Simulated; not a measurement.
Data sheet: AgI (DFT)

AgI:
```
CELL_PARAMETERS angstrom
      0.00000     3.07774     3.07774
      3.07774     0.00000     3.07774
      3.07774     3.07774     0.00000
ATOMIC_POSITIONS crystal
  Ag 0.00000 0.00000 0.00000
  I  0.50000 0.50000 0.50000
```

Space group Fm-3m (No. 225), rock salt; conventional cell a = 6.1555 Å, b = 6.1555 Å, c = 6.1555 Å, α = 90.00°, β = 90.00°, γ = 90.00°.

Method: HSE06 in a plane-wave PAW code. Structure relaxed to zero pressure with the same functional. Other levels are named where they apply.

Cell and energy:

| Property | Result |
|---|---|
| Volume per atom | 29.15 Å³ |
| Density | 6.69 g/cm³ |

Electronic structure:

| Property | Result |
|---|---|
| Band gap | 1.86 eV (indirect) |
| Valence-band maximum | at L |
| Conduction-band minimum | at X (3 equivalent valleys) |
| Smallest direct gap on the standard path | 3.38 eV |
| Gap with spin–orbit coupling | 1.57 eV (at the special points and the edges found without it) |

Mechanics:

| Quantity | Value |
|---|---|
| Bulk modulus (Birch–Murnaghan fit) | 34.3 GPa |
| Pressure derivative B′ | 5.5 |

Charges:

| Quantity | Value |
|---|---|
| Bader charges | Ag +0.42, I -0.42 e |

This is a known high-pressure phase of the composition, computed here at zero pressure and temperature. The HSE06 relaxation kept the symmetry of its start; its stability against distortions is not shown here. No spin polarisation was allowed. The hybrid was solved on a coarse mesh, the path and, where they were found, the r²SCAN edge points; its band edges are the extreme levels among these. Spin–orbit coupling is left out wherever it is not named.

Potentials: the earlier of the program's two PAW sets. The files were generated under PBE; for other functionals the program regenerates the frozen cores, and for LDA and PBEsol the local potential too.
